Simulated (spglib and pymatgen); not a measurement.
ScCl$_{3}$: a form to analyse

Space group R-3, hexagonal axes (No. 148); a = b = 6.409 Å, c = 18.251 Å, α = β = 90.00°, γ = 120.00°

```json
[
 {"atom": "Sc", "site": "6c", "symmetry": "3.", "x": "0.0000", "y": "0.0000", "z": "0.3333"},
 {"atom": "Cl", "site": "18f", "symmetry": "1", "x": "0.3595", "y": "0.0001", "z": "0.0775"}
]
```

Treat the ions as point charges Sc +3, Cl -1: what are the Madelung potentials and the lattice sum per formula unit?

Ewald energy -48.31 eV per ScCl3 (-4662 kJ/mol). Potentials: Sc (6c) -21.54 V, Cl (18f) 10.67 V (zero of potential: the cell average). This is the point-charge term alone, without repulsion, polarisation or covalency.

Coordinates from mp-23309 of the Materials Project (computed, not measured). (spglib and pymatgen; tolerance 0.01 Å.)
